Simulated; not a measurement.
NaCuSe in space group P4/nmm (No. 129; Na on 2c, Cu on 2b, Se on 2c), the unnamed program at the r²SCAN level (PAW), all energies at zero smearing, with the estimated change up to a 700 eV cutoff added, with one set of potentials and settings (totals compare only within such a set). Cell of 6 atoms (2 Na, 2 Cu, 2 Se): -27200.278 eV.

```csv
element,reference phase,E (eV/atom)
Na,"C2/m, 3 atoms in the cell",-1488.6146
Cu,"Fm-3m, 1 atoms in the cell",-6631.2396
Se,"P3_121, 3 atoms in the cell",-5478.1269
```

Formation energy per atom, worked out: (-27200.278 − 2×(-1488.6146) − 2×(-6631.2396) − 2×(-5478.1269))/6 = -0.719 eV/atom (-69 kJ per mol of atoms), at 0 K, without zero-point energy or fitted corrections.

The first step of the workflow began from a Materials Project structure, measured or hypothetical; the Crystallography Open Database files this formula in space group No. 129, but the cells were not matched. Whether it is the stable phase at ambient conditions was not checked. The cell was relaxed with r²SCAN under the symmetry of its start; whether a distortion lowers the energy is not shown. No spin polarisation was allowed. The references are the lowest solids computed at this level, not always the standard phases.

Potentials: the later of the program's two PAW sets.
